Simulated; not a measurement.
**Si structure problem**

This cell was written in a non-standard basis with a shifted origin.

```yaml
crystal:
  lattice:
    - [4.40948, 0.22661, -2.92306]
    - [-5.30363, -7.41313, 1.01710]
    - [-5.98674, 4.40703, 0.90295]
  atoms:
    - { symbol: Si, position: [0.47099, 0.63875, 0.34382] }
    - { symbol: Si, position: [0.44941, 0.37796, 0.32224] }
    - { symbol: Si, position: [0.47099, 0.63875, 0.84382] }
    - { symbol: Si, position: [0.97099, 0.13875, 0.34382] }
    - { symbol: Si, position: [0.01414, 0.89953, 0.36540] }
    - { symbol: Si, position: [0.97099, 0.89953, 0.84382] }
    - { symbol: Si, position: [0.44941, 0.37796, 0.84382] }
```

Q: Find the space group, the conventional cell and the occupied Wyckoff positions.

A: Cubic, point group -43m, Pearson symbol cP7; the primitive cell holds 7 atoms. Sites, in one of the equivalent choices of origin:

Space group P-43m (No. 215); a = b = c = 5.2952 Å, α = β = γ = 90.00°

```csv
atom,site,symmetry,x,y,z
Si,4e,.3m,0.2392,0.2392,0.2392
Si,3c,-42.m,0.0000,0.5000,0.5000
```

The structure was relaxed: r2SCAN, not spin-polarised, no dispersion term. The cell is a decorated prototype, which may or may not be a known phase. Worked out with spglib and pymatgen to 0.01 Å.
